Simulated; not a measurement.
The relaxed structure here is a generated cell of MoS2: the first start was made by placing the elements on the sites of a structure type, and the end was not matched to a known phase here, so it may be hypothetical. Known forms of MoS2 include space group No. 160, 194.

A relaxed structure of MoS$_{2}$. Space group P4₂/mnm (No. 136), rutile type. The numbers are results of PBEsol (plane waves to 420 eV, PAW, scalar-relativistic), not measurements.

```xyz
6
Lattice="5.8204 0.0000 0.0000 0.0000 5.8204 0.0000 0.0000 0.0000 3.1741" Properties=species:S:1:pos:R:3 pbc="T T T"
Mo     2.9102     2.9102     1.5870
Mo     0.0000     0.0000     0.0000
S      4.5727     4.5727     1.5870
S      1.6625     4.1579     0.0000
S      4.1579     1.6625     0.0000
S      1.2477     1.2477     1.5870
```

```yaml
volume_per_atom: 17.92 Å³
band_gap: zero (metallic)
Density of states at the Fermi level: about 0.62 states/eV/atom (0.05 eV Fermi–Dirac broadening, 8×8×15 k-mesh)
shortest_distances: Mo–S 2.35 Å; Mo–Mo 3.17 Å; S–S 3.17 Å
k-mesh: 8×8×15
```

Band energies at high-symmetry points (eV from the Fermi level; labels of this space group; no spin-orbit coupling), from −5 eV up to 1.8 eV:

```json
[
 {"point": "Γ", "energies": "-4.12 -4.12 -3.69 -3.69 -2.28 -2.08 -1.49 -1.44 -0.83 -0.83 -0.30 -0.30 0.04 0.45"},
 {"point": "X", "energies": "-4.84 -4.84 -4.46 -4.46 -3.62 -3.62 -1.76 -1.76 -1.62 -1.62 -0.79 -0.79 1.03 1.03 1.07 1.07"},
 {"point": "M", "energies": "-3.99 -3.99 -3.73 -3.73 -3.62 -3.62 -2.25 -2.25 -2.21 -2.21 -0.72 -0.72 -0.28 -0.28"},
 {"point": "Z", "energies": "-4.81 -4.81 -4.51 -4.51 -3.43 -3.43 -2.62 -2.62 0.52 0.52 1.15 1.15"},
 {"point": "R", "energies": "-4.66 -4.66 -3.43 -3.43 -3.15 -3.15 -1.66 -1.66 -1.55 -1.55 1.54 1.54 1.63 1.63"},
 {"point": "A", "energies": "-4.58 -4.58 -4.47 -4.47 -2.51 -2.51 -1.54 -1.54 0.02 0.02 0.12 0.12 1.73 1.73"}
]
```

The final calculation was run without spin polarisation, so it does not test for magnetism.

The run could not lose the symmetry of its start: the end is stationary, and may be a saddle point rather than a minimum.
